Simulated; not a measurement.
ZnSnP2:
```cif
data_P8Sn4Zn4
_chemical_formula_sum 'Zn4 Sn4 P8'
_space_group_name_H-M_alt 'I-42d'
_space_group_IT_number 122
_space_group_name_Hall 'I -4 2bw'
_cell_length_a 5.66912
_cell_length_b 5.66912
_cell_length_c 11.34517
_cell_angle_alpha 90.000
_cell_angle_beta 90.000
_cell_angle_gamma 90.000
loop_
_atom_site_label
_atom_site_type_symbol
_atom_site_symmetry_multiplicity
_atom_site_Wyckoff_symbol
_atom_site_fract_x
_atom_site_fract_y
_atom_site_fract_z
_atom_site_occupancy
Zn1 Zn 4 a 0.00000 0.00000 0.00000 1
Sn1 Sn 4 b 0.00000 0.00000 0.50000 1
P1 P 8 d 0.23236 0.25000 0.12500 1
```
(The calculation used a cell of 8 atoms; values per cell refer to that cell.)

Relaxed with DFT-HSE06 with PAW potentials. Indices refer to the conventional cell of I-42d, a = b = 5.669 Å, c = 11.345 Å, α = β = γ = 90.00°.

Problem. Simulate the powder diffraction pattern (Mo Kα, λ = 0.71073 Å; lines above 1 %) up to 2θ = 45°.

Solution. Simulated powder pattern, Mo Kα, λ = 0.71073 Å (kinematic, ideal powder, no thermal factors, no anomalous dispersion; the 30 strongest lines at most, above 1 %, up to 2θ = 45°):

```tsv
2θ (°)	d (Å)	I/Imax (%)	hkl
8.04	5.071	6.1	(101)
12.46	3.274	100	(112)
12.97	3.146	3.1	(103)
14.40	2.836	7.1	(004)
14.40	2.835	14	(200)
16.52	2.474	3.4	(211)
19.43	2.106	1.5	(213)
20.42	2.005	42	(204)
20.42	2.004	21	(220)
23.99	1.710	17	(116)
24.00	1.709	34	(312)
25.08	1.637	6.6	(224)
29.02	1.418	3.7	(008)
29.04	1.417	7.2	(400)
31.70	1.301	14	(316)
31.71	1.301	7.0	(332)
32.54	1.268	2.8	(208)
32.56	1.268	5.7	(420)+(404)
35.75	1.158	7.3	(228)
35.76	1.157	14	(424)
38.00	1.092	3.8	(1 1 10)
38.01	1.091	3.7	(336)
38.02	1.091	7.5	(512)
41.52	1.002	4.3	(408)
41.54	1.002	2.1	(440)
43.52	0.959	4.6	(3 1 10)
43.53	0.958	4.6	(516)
43.53	0.958	4.5	(532)
44.17	0.945	1.9	(428)
44.18	0.945	1.5	(444)+(600)
```

Symmetry was held in the HSE06 relaxation. Spin–orbit coupling is left out wherever it is not named.

Potentials: the later of the program's two PAW sets.
